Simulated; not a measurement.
A starting guess for CdSiN2:

```xyz
4
Lattice="1.5689 0.9058 5.1949 -1.5689 0.9058 5.1949 0.0000 -1.8116 5.1949" Properties=species:S:1:pos:R:3 pbc="T T T"
Cd     0.0000     0.0000     0.0000
Si     0.0000     0.0000     7.7923
N      0.0000     0.0000    11.8213
N      0.0000     0.0000     3.7633
```

Task: What pressure and largest force component does r²SCAN in a plane-wave PAW code find here?

Result: -16.2 GPa and 3.80 eV/Å.

Task: Cell and atoms are relaxed under the start's symmetry. What changes?

Result: The volume shrinks by 10.1 % and the energy changes by -400 meV/atom; space group R-3m. Structure at the end of this first relaxation, on a coarse k-mesh:
```xyz
4
Lattice="1.4489 0.8365 5.4764 -1.4489 0.8365 5.4764 0.0000 -1.6730 5.4764" Properties=species:S:1:pos:R:3 pbc="T T T"
Cd     0.0000     0.0000     0.0000
Si     0.0000     0.0000     8.2146
N      0.0000     0.0000    12.7139
N      0.0000     0.0000     3.7153
```

The start of the workflow was typed in or built on a structure type; neither database checked (COD, Materials Project) lists it. Whether it is the stable phase at ambient conditions was not checked. The cell was relaxed with r²SCAN under the symmetry of its start; whether a distortion lowers the energy is not shown.

Potentials: the earlier of the program's two PAW sets. The files were generated under PBE; for other functionals the program regenerates the frozen cores, and for LDA and PBEsol the local potential too.
